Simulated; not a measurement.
Input:

Input:
```yaml
crystal:
  lattice:
    - [3.521283789, 0.0, 0.0]
    - [-1.7606418945, 3.0495212152, 0.0]
    - [0.0, 0.0, 6.1554339952]
  atoms:
    - { symbol: Sr, position: [0.3333333333, 0.6666666667, 0.25] }
    - { symbol: Sr, position: [0.6666666667, 0.3333333333, 0.75] }
    - { symbol: O, position: [0.0, 0.0, 0.0] }
    - { symbol: O, position: [0.0, 0.0, 0.5] }
kpoints:
  mp_grid: { grid: [9, 9, 5] }
basis: { xc_grid: 2 }
hamiltonian:
  xc: pbesol
  pseudopotentials: { kind: paw }
scf:
  occupations: { method: gaussian, width: 0.01 }
relax:
  f_tol: 0.002
  max_steps: 60
  cell: { stress_tol: 0.015 }
output: { eigenvalues: true }
```

Output (shortened):

```
Pseudopotential: Sr, paw, valence charge 10
Pseudopotential: O, paw, valence charge 6
Functional definition: PBEsol
Crystal: 4 atoms, lattice volume = 66.098 Å³
Basis set: ecut = 420 eV, 1287 PW (Γ), exchange–correlation on 48×48×90 points (8 copies of the dense FFT grid, shifted against one another)
Bands: 20, of which v1, the nominal top of the filled ones, is band 16 counted from 1 (15 counted from 0)
Symmetry: 24 space group operations
Space group: P63/mmc (ITA 194), of the structure as read, at distance tolerance 4.0e-5 Å
k-points: 36 of 405
SCF iter   1: F=—  HF=-8111.930552 eV  |F-HF|=—  |Δ(HF+E_count)|=         —  Δρ=1.30e-2  dr2=1.04e-1  ethr=1.77e-3  ⟨swp⟩=9.5  Hψ=4886  notcnv=0
preconditioner: auto → Resta (q_TF=auto, 2.418 Å⁻¹)
SCF iter   2: F=—  HF=-8111.910460 eV  |F-HF|=—  |Δ(HF+E_count)|=   2.01e-2  Δρ=5.16e-3  dr2=1.17e-2  ethr=3.24e-4  ⟨swp⟩=2.2  Hψ=1447  notcnv=0
SCF iter   3: F=—  HF=-8111.907928 eV  |F-HF|=—  |Δ(HF+E_count)|=   2.53e-3  Δρ=9.82e-4  dr2=5.13e-4  ethr=3.66e-5  ⟨swp⟩=2.1  Hψ=1151  notcnv=0
SCF iter   4: F=—  HF=-8111.907944 eV  |F-HF|=—  |Δ(HF+E_count)|=   1.64e-5  Δρ=2.45e-4  dr2=1.83e-5  ethr=1.60e-6  ⟨swp⟩=2.2  Hψ=1330  notcnv=0
SCF iter   5: F=—  HF=-8111.907969 eV  |F-HF|=—  |Δ(HF+E_count)|=   2.47e-5  Δρ=4.54e-5  dr2=2.07e-6  ethr=5.72e-8  ⟨swp⟩=2.0  Hψ=1229  notcnv=0
SCF iter   6: F=—  HF=-8111.907970 eV  |F-HF|=—  |Δ(HF+E_count)|=   5.37e-7  Δρ=1.32e-5  dr2=1.62e-7  ethr=6.48e-9  ⟨swp⟩=2.0  Hψ=919  notcnv=0
SCF iter   7: F=-8111.907970 eV  HF=-8111.907970 eV  |F-HF|=9.38e-10  |Δ(HF+E_count)|=   8.33e-8  Δρ=3.08e-6  dr2=3.85e-9  ethr=3.13e-10  ⟨swp⟩=6.3  Hψ=3519  notcnv=0
SCF 1 converged in 7 iterations: F = -8111.907970 eV  dr2 = 3.85e-9
relax step   1: F+E_penalty+E_count = -8111.90796985 eV  Δ(F+E_penalty+E_count) = +0.000e0 eV  max|allowed force component| = 2.197e-17 eV/Å  Δτ_max = 0.0000 Å  P = +0.000 GPa  Ω = 66.098 Å³  (7 SCF iters, dr2 threshold 1.00e-7 eV, accepted)
Crystal: 4 atoms, lattice volume = 66.098 Å³
iter 1 solved again at ethr=1.31e-6 eV; its pass at ethr=3.10e-3 eV (dr2=4.19e-4 eV) is discarded
SCF iter   1: F=—  HF=-8111.907949 eV  |F-HF|=—  |Δ(HF+E_count)|=         —  Δρ=4.91e-6  dr2=9.65e-9  ethr=1.31e-6  ⟨swp⟩=3.3  Hψ=6847  notcnv=0
preconditioner: auto → Resta (q_TF=auto, 2.418 Å⁻¹)
SCF iter   2: F=—  HF=-8111.907970 eV  |F-HF|=—  |Δ(HF+E_count)|=   2.05e-5  Δρ=3.26e-6  dr2=7.20e-9  ethr=3.01e-11  ⟨swp⟩=4.0  Hψ=2096  notcnv=0
SCF iter   3: F=—  HF=-8111.907970 eV  |F-HF|=—  |Δ(HF+E_count)|=  8.99e-10  Δρ=1.24e-6  dr2=1.09e-9  ethr=2.25e-11  ⟨swp⟩=2.0  Hψ=921  notcnv=0
SCF iter   4: F=—  HF=-8111.907970 eV  |F-HF|=—  |Δ(HF+E_count)|=   1.17e-9  Δρ=9.12e-7  dr2=5.05e-10  ethr=3.41e-12  ⟨swp⟩=2.0  Hψ=1169  notcnv=0
SCF iter   5: F=—  HF=-8111.907970 eV  |F-HF|=—  |Δ(HF+E_count)|=  2.18e-11  Δρ=3.66e-7  dr2=8.01e-11  ethr=1.58e-12  ⟨swp⟩=2.0  Hψ=914  notcnv=0
SCF iter   6: F=—  HF=-8111.907970 eV  |F-HF|=—  |Δ(HF+E_count)|=  5.46e-12  Δρ=1.43e-7  dr2=1.02e-11  ethr=1.00e-12  ⟨swp⟩=1.0  Hψ=720  notcnv=0
SCF iter   7: F=-8111.907970 eV  HF=-8111.907970 eV  |F-HF|=2.73e-12  |Δ(HF+E_count)|=  1.82e-12  Δρ=4.22e-8  dr2=7.09e-13  ethr=1.00e-12  ⟨swp⟩=6.0  Hψ=3277  notcnv=0
SCF 2 converged in 7 iterations: F = -8111.907970 eV  dr2 = 7.09e-13
relax step   2: F+E_penalty+E_count = -8111.90796985 eV  Δ(F+E_penalty+E_count) = -1.340e-9 eV  max|allowed force component| = 2.776e-17 eV/Å  Δτ_max = 0.0000 Å  P = +0.000 GPa  Ω = 66.098 Å³  stress off target by 4.70e-4 GPa  SCF on the basis re-selected at …
basis re-selected at this cell: Δ(F+E_penalty+E_count) = -1.340e-9 eV, ΔP =  0.000 GPa vs the last step
the relaxation is at rest under the 24 symmetry operations that the run kept from its start: a minimum is not shown …
SCF converged after 7 iterations
Free energy (F): -8111.907970 eV
Harris-Foulkes:  -8111.907970 eV  (|F-HF|=2.73e-12)
Internal energy: -8111.907970 eV  (E = F + TS)
E sigma→0 (E₀):  -8111.907970 eV
Fermi energy:    10.163412 eV
--- Per-component energies (eV) ---
  E_band       = -106.443729
  E_kinetic    = 845.058220
  E_local      = -1706.160507  (includes V_loc(G=0)·N_el)
  E_nonlocal   = 503.428035
  E_hartree    = 460.327777
  E_xc         = -493.355702
  E_vxc        = -515.793619  (∫ρ·V_xc dr)
  E_paw        = -5592.860540  (= ΣΔE_a)
  E_vpaw       = -153.636284  (= ΣTr[D̂ρ^β])
  E_aug_tail   = 0.004848  (compensation charges beyond the density's cutoff)
  E_ewald      = -2128.689373
  E_core_change = 0.339271  (= ΣΔE_core)
  E_smearing   =  0.000000  (= −TS)
  E_closure    =  0.000000  (closes the sum)
  Σ components = -8111.907970   (vs F -8111.907970, Δ=0.00e0)
  [band-id]    e_kinetic+e_local+e_nonlocal+2·e_hartree+e_vxc+e_vpaw+e_augmentation_tail = -106.443753   (vs E_band -106.443729, Δ=-2.35e-5)
--- Forces (eV/Å), atoms counted from 1 ---
  atom   1  Sr     0.00000000     0.00000000     0.00000000
  atom   2  Sr     0.00000000     0.00000000     0.00000000
  atom   3  O      0.00000000     0.00000000     0.00000000
  atom   4  O      0.00000000     0.00000000     0.00000000
  max |Σ_I F_I| component: 1.39e-17 eV/Å
--- Stress (GPa, compression-positive) ---
        0.000365       0.000000       0.000000
        0.000000       0.000365       0.000000
        0.000000       0.000000      -0.000470
  P = ⅓ Tr σ = 0.0001 GPa (0.001 kbar)
--- Band table (eV; the first three rows and the last of 36) ---
  k-point 0: bands = ["-24.0509", "-23.9245", "-8.4433", "-6.8547", "-5.7039", "-5.7039", "-5.6877", "-5.6467", "-5.6467", "-4.1839", "5.8085", "7.5745", "7.5745", "7.8149", "7.8149", "8.6505", "11.7413", "13.6535", "13.7609", "14.8833"]
  k-point 1: bands = ["-24.0391", "-23.9368", "-8.3393", "-7.1252", "-5.6984", "-5.6984", "-5.6521", "-5.6521", "-5.4302", "-4.2852", "6.0092", "7.5872", "7.5872", "7.7810", "7.7810", "8.2315", "12.1337", "13.6677", "13.9348", "15.0760"]
  k-point 2: bands = ["-24.0078", "-23.9688", "-8.0437", "-7.6068", "-5.6840", "-5.6840", "-5.6663", "-5.6663", "-4.9780", "-4.5677", "6.5726", "7.3865", "7.6308", "7.6308", "7.7045", "7.7045", "12.9718", "13.5769", "14.3277", "15.1520"]
  k-point 35: bands = ["-23.8418", "-23.8418", "-8.0041", "-7.6069", "-6.5281", "-6.5281", "-5.8295", "-5.8295", "-5.2724", "-4.8114", "6.4391", "6.4391", "7.3521", "7.6359", "7.9389", "7.9389", "13.6315", "13.6315", "15.5286", "15.5286"]
--- Relaxed structure (1 steps of the walk, 1 accepted, 1 SCFs on fresh bases) ---
  F+E_penalty+E_count = -8111.90796985 eV   max|allowed force component| = 2.776e-17 eV/Å   (the final SCF, on the basis selected at the relaxed cell)
  cell:  # Å, volume = 66.0985 Å³
    - [3.521283788995195, 0.0, 0.0]
    - [-1.7606418944975974, 3.0495212152041615, 0.0]
    - [0.0, 0.0, 6.1554339952]
  atoms:
    - { symbol: Sr, position: [0.3333333333333333, 0.6666666666666667, 0.25] }
    - { symbol: Sr, position: [0.6666666666666669, 0.3333333333333333, 0.7500000000000001] }
    - { symbol: O, position: [0.0, 0.0, 0.0] }
    - { symbol: O, position: [0.0, 0.0, 0.5] }
```

Cost: roughly 8 core-seconds on shared cores.

Space group P6_3/mmc (NiAs type). The workflow started from a Materials Project entry (that database holds measured and hypothetical structures alike); the Crystallography Open Database copy checked does not list it. It is not the phase usual at ambient conditions (space group No. 225). Symmetry was held in the PBEsol relaxation; its stability against distortions is not shown here. Scalar-relativistic: spin–orbit coupling is off unless named, which matters more the heavier the elements.

Potentials: the later of the program's two PAW sets.

The program is a plane-wave DFT code.
